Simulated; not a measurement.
A distorted cell of TiRu (CsCl type):

```
CELL_PARAMETERS angstrom
      6.04196     0.00000     0.00000
      3.02098     3.02098     0.00000
      0.00000     0.00000     3.02098
ATOMIC_POSITIONS crystal
  Ti 0.00000 0.00000 0.00000
  Ti 0.50000 0.00000 0.00000
  Ru 0.00000 0.50000 0.54965
  Ru 0.50000 0.50000 0.45035
```

All values below come from LDA (plane waves to 420 eV, PAW, scalar-relativistic). k mesh 15×15×15 (Γ-centred), Fermi-Dirac smearing 0.05 eV. Stress and pressure are positive under compression. With partly filled bands, energies and forces of such displacements shift with the k mesh and the smearing. TiRu is run without spin polarisation. TiRu was relaxed with its symmetry unable to fall.

Q: Predict the force on every atom, in eV/Å.

A: 
```csv
atom,Fx,Fy,Fz
Ti1,0.000,0.000,0.000
Ti2,0.000,0.000,0.000
Ru3,0.000,0.000,-1.525
Ru4,0.000,0.000,1.525
```

Q: Give the stress tensor in GPa and the pressure.

A: 
```
    2.1      0.0      0.0
    0.0      2.1      0.0
    0.0      0.0      1.4
```
The pressure, a third of the trace, is 1.9 GPa.

(For displaced atoms, the force is minus the slope of the energy, and its curvature is a force constant, which sets phonon frequencies.)
